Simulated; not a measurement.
H₄IN in space group Imm2 (No. 44; H on 4c, H on 4d, I on 2b, N on 2a) at seven volumes, DFT-r²SCAN+D4 with PAW potentials, shape and atoms relaxed at each. One row is withheld.

```json
[
 {"V (Å³/atom)": "14.327", "P (GPa)": "?", "gap on the k-mesh (eV)": "?"},
 {"V (Å³/atom)": "14.799", "P (GPa)": "0.83", "gap on the k-mesh (eV)": "4.47"},
 {"V (Å³/atom)": "15.271", "P (GPa)": "0.37", "gap on the k-mesh (eV)": "4.41"},
 {"V (Å³/atom)": "15.744", "P (GPa)": "0.00", "gap on the k-mesh (eV)": "4.36"},
 {"V (Å³/atom)": "16.216", "P (GPa)": "-0.31", "gap on the k-mesh (eV)": "4.31"},
 {"V (Å³/atom)": "16.688", "P (GPa)": "-0.55", "gap on the k-mesh (eV)": "4.27"},
 {"V (Å³/atom)": "17.160", "P (GPa)": "-0.74", "gap on the k-mesh (eV)": "4.24"}
]
```

Fit the shown pressures and predict the withheld one.

P = (3/2)B₀(x^(7/2) − x^(5/2))[1 + (3/4)(B′ − 4)(x − 1)] with x = (V₀/V)^(2/3). Least squares on the six rows gives V₀ = 15.738 Å³/atom, B₀ = 11.2 GPa, B′ = 6.13. At V = 14.327, x = 1.0646 and P = 1.40 GPa. The run itself gave 1.36 GPa.

Do the same for the gap.

A parabola in y = ln(V/V₀) gives E_g = 4.36 + (-1.6)y + (3)y² eV; at y = -0.0939 that is 4.54 eV. The run gave 4.51 eV.

The first step of the workflow began from a Materials Project structure, measured or hypothetical; the Crystallography Open Database copy checked does not list it. Whether it is the stable phase at ambient conditions was not checked. The r²SCAN+D4 relaxation kept the symmetry of its start. At this level the phase is dynamically unstable (imaginary phonons). Scalar-relativistic: spin–orbit coupling is off unless named, which matters more the heavier the elements.

Potentials: the later of the program's two PAW sets.
